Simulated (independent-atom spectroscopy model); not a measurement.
## K₂Nb₃Se₆: ion backscattering

Material: K₂Nb₃Se₆, density 5.072 g/cm³ (from a DFT-relaxed cell). Calculated for a thin film: kinematic factor at the mean atomic weight, Rutherford cross section in the laboratory frame with L'Ecuyer screening, area = atoms × cross section. Energy loss, isotope splitting and nuclear resonances are left out, resolution is ideal, and atoms about as light as the ion give no peak.

Conditions: 0.1 MeV ¹H ions, scattering angle 160°.

```csv
energy (keV),assignment,relative intensity,kinematic factor,cross section (b/sr)
90.5,K,10.7,0.9049,48.4
95.2,Se,100.0,0.9517,151
95.9,Nb,71.5,0.9588,215
```

**Question.** How do the shares of the listed intensity compare with the atomic fractions?

**Answer.** Se: 54.9 % of the intensity, 54.5 % of the atoms; Nb: 39.2 % of the intensity, 27.3 % of the atoms; K: 5.9 % of the intensity, 18.2 % of the atoms. The Rutherford cross section grows roughly as Z².
